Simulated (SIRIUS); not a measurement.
Input and output of a self-consistent single point for ZnS (F-43m, 8 atoms in the cell; from Materials Project mp-10695, changed as shown) (SIRIUS).

All values come from this method and carry its errors: PBE, PseudoDojo 0.5 standard norm-conserving PBE (tails mended) pseudopotentials (plane waves; SIRIUS 7.12.0).

The change in words: lattice scaled by 0.98. Reference geometry (F-43m):
```xyz
8
Lattice="5.3874 0.0000 0.0000 0.0000 5.3874 0.0000 0.0000 0.0000 5.3874" Properties=species:S:1:pos:R:3 pbc="T T T"
Zn     0.0000     0.0000     0.0000
Zn     0.0000     2.6937     2.6937
Zn     2.6937     0.0000     2.6937
Zn     2.6937     2.6937     0.0000
S      1.3468     1.3468     4.0405
S      1.3468     4.0405     1.3468
S      4.0405     1.3468     1.3468
S      4.0405     4.0405     4.0405
```

Reference input (self-consistent single point, DFT, PBE, plane waves, PseudoDojo 0.5 standard norm-conserving PBE (tails mended) pseudopotentials): parameters.ngridk = 6 6 6; parameters.xc_functionals = [XC_GGA_X_PBE, XC_GGA_C_PBE]; parameters.gk_cutoff = 9.165 1/bohr; parameters.pw_cutoff = 18.331 1/bohr; parameters.smearing = gaussian; parameters.smearing_width = 0.0001 Ha; potentials = PseudoDojo 0.5 standard norm-conserving PBE (tails mended) pseudopotentials; parameters.electronic_structure_method = pseudopotential; parameters.num_bands = 62; parameters.num_mag_dims = 0; parameters.num_dft_iter = 100; parameters.energy_tol = 1e-07 Ha. This run's input differs from it in these lines:

```diff
@@ -32,5 +32,5 @@
     "lattice_vectors": [
-      [10.180653832, 0.0, 0.0],
-      [0.0, 10.180653832, 0.0],
-      [0.0, 0.0, 10.180653832]
+      [9.9770415113, 0.0, 0.0],
+      [0.0, 9.9770415113, 0.0],
+      [0.0, 0.0, 9.9770415113]
     ],
@@ -45,11 +45,11 @@
         [0.0, 0.0, 0.0],
-        [0.0, 5.090326916, 5.090326916],
-        [5.090326916, 0.0, 5.090326916],
-        [5.090326916, 5.090326916, 0.0]
+        [0.0, 4.9885207556, 4.9885207556],
+        [4.9885207556, 0.0, 4.9885207556],
+        [4.9885207556, 4.9885207556, 0.0]
       ],
       "S": [
-        [2.545163458, 2.545163458, 7.635490374],
-        [2.545163458, 7.635490374, 2.545163458],
-        [7.635490374, 2.545163458, 2.545163458],
-        [7.635490374, 7.635490374, 7.635490374]
+        [2.4942603778, 2.4942603778, 7.4827811335],
+        [2.4942603778, 7.4827811335, 2.4942603778],
+        [7.4827811335, 2.4942603778, 2.4942603778],
+        [7.4827811335, 7.4827811335, 7.4827811335]
       ]
```

Log, with long lists cut:

```
[find] density tolerance         : 1e-06
[find] total energy tolerance    : 1e-07
[find] iter_solver_tol (initial) : 0.01
[find] iter_solver_tol (target)  : 1e-13
[find] num_dft_iter              : 100
Charges and magnetic moments
--------------------------------------------------------------------------------
total charge          : 104.000000
[find] | SCF iteration   0 out of 100|
[diagonalize] iterative solver tolerance (occupied, empty): 0.01 0.01
[diagonalize] average number of iterations: 5.35
[find] Charges and magnetic moments
[find] total charge          : 104.000000
[find] Energy
   [... lines left out ...]

[find] Charges and magnetic moments
[find] total charge          : 104.000000
[find] Energy
[find] smearing (-TS)                 :       0.00000000
[find] Total energy                   :    -880.41274572 (Ha),   -1760.82549143 (Ry)
[find] Free energy (E-TS)             :    -880.41274572 (Ha),   -1760.82549143 (Ry)
[find] band gap (eV)                  :       2.42085509
[find] Efermi                         :       0.38083561
[find] iteration : 22, RMS (target) : 5.7027e-07 (1.0000e-06) , energy difference (target) : 3.8199e-11 (1.0000e-07)
[find] bands are converged : true
[find] iterative solver converged : false
[find] converged after 23 SCF iterations!
[find] Charges and magnetic moments
[find] total charge          : 104.000000
[find] Energy
[find] smearing (-TS)                 :       0.00000000
[find] Total energy                   :    -880.41274572 (Ha),   -1760.82549143 (Ry)
[find] Free energy (E-TS)             :    -880.41274572 (Ha),   -1760.82549143 (Ry)
[find] band gap (eV)                  :       2.42085509
[find] Efermi                         :       0.38083561
[ground_state] === stress tensor components [kbar] ===
[ground_state] === stress_total ===
[ground_state]   -77.982374    0.000000    0.000000
[ground_state]     0.000000  -77.982374    0.000000
[ground_state]     0.000000    0.000000  -77.982374
[ground_state] ==== total Forces in Ha/bohr =====
[ground_state] atom:    0, force:      -0.0000000     -0.0000000     -0.0000000
   [... zero for the other atoms too ...]
```

The run converged in 23 iterations. SIRIUS prints the stress tensor with tension positive. Against the reference run the free energy rises by 35.2 meV/atom, the pressure goes from 2.30 to 7.80 GPa and the gap on the mesh goes from 2.153 to 2.421 eV.

The structure comes from a collection of computed structures, made at another level of theory; the collection holds predicted forms beside known ones.

Cost on one core: around 4 core-minutes (rough).

The gap that the log prints is read on the run's mesh, which can miss the band edges or a crossing.

“Tails mended”: in these copies of the files the far tail of each local potential was reset to the Coulomb form.
